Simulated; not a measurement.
Data:

Cd2SnO4:
```cif
data_Cd4O8Sn2
_chemical_formula_sum 'Cd4 Sn2 O8'
_space_group_name_H-M_alt 'Pbam'
_space_group_IT_number 55
_space_group_name_Hall '-P 2 2ab'
_cell_length_a 5.57059
_cell_length_b 9.92991
_cell_length_c 3.19931
_cell_angle_alpha 90.000
_cell_angle_beta 90.000
_cell_angle_gamma 90.000
loop_
_space_group_symop_operation_xyz
  'x, y, z'
  '-x, -y, -z'
  '-x, -y, z'
  'x, y, -z'
  'x+1/2, -y+1/2, -z'
  '-x+1/2, y+1/2, z'
  '-x+1/2, y+1/2, -z'
  'x+1/2, -y+1/2, z'
loop_
_atom_site_label
_atom_site_type_symbol
_atom_site_symmetry_multiplicity
_atom_site_Wyckoff_symbol
_atom_site_fract_x
_atom_site_fract_y
_atom_site_fract_z
_atom_site_occupancy
Cd1 Cd 4 h 0.06037 0.32358 0.50000 1
Sn1 Sn 2 a 0.00000 0.00000 0.00000 1
O1 O 4 g 0.36506 0.30678 0.00000 1
O2 O 4 h 0.23704 0.03913 0.50000 1
```

This is the PBEsol-relaxed structure.

Question: All from plane-wave PAW PBEsol, unless another level is named. Give the gap with spin–orbit coupling.

Answer: 0.48 eV.

Question: Predict the HSE06 gap on the PBEsol cell.

Answer: 2.03 eV.

Question: What about the conduction-band minimum?

Answer: at Γ.

Question: What about the weight of the valence-edge state by species (Voronoi cells)?

Answer: O 84 %, Cd 15 %.

The workflow started from a Materials Project entry (that database holds measured and hypothetical structures alike); the Crystallography Open Database files this formula in space group No. 55, but the cells were not matched. Whether it is the stable phase at ambient conditions was not checked. Symmetry was held in the PBEsol relaxation; whether a distortion lowers the energy is not shown. Scalar-relativistic: spin–orbit coupling is off unless named, which matters more the heavier the elements.

Potentials: the later of the program's two PAW sets.
